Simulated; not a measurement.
Cs₂Ni₃S₄ in space group Fmmm (No. 69; Cs on 8i, Ni on 4a, Ni on 8e, S on 16m) at seven volumes, r²SCAN (plane waves, PAW), shape and atoms relaxed at each. One pressure is withheld. The gap hardly changes over this range.

```tsv
V (Å³/atom)	P (GPa)	gap on the k-mesh (eV)
22.333	2.79	1.17
23.069	?	1.17
23.805	0.72	1.16
24.541	0.00	1.16
25.277	-0.46	1.16
26.014	-0.71	1.16
26.750	-0.80	1.16
```

Problem. Fit the shown pressures and predict the withheld one.

Solution. P = (3/2)B₀(x^(7/2) − x^(5/2))[1 + (3/4)(B′ − 4)(x − 1)] with x = (V₀/V)^(2/3). Least squares on the six rows gives V₀ = 24.565 Å³/atom, B₀ = 17.4 GPa, B′ = 12.06. At V = 23.069, x = 1.0428 and P = 1.56 GPa. The run itself gave 1.61 GPa.

The workflow started from a Materials Project entry (that database holds measured and hypothetical structures alike); the Crystallography Open Database copy checked does not list it. Its standing as an ambient phase is unchecked. The cell was relaxed with r²SCAN under the symmetry of its start; whether a distortion lowers the energy is not shown. No spin polarisation was allowed. Scalar-relativistic: spin–orbit coupling is off unless named, which matters more the heavier the elements.

Potentials: the later of the program's two PAW sets.
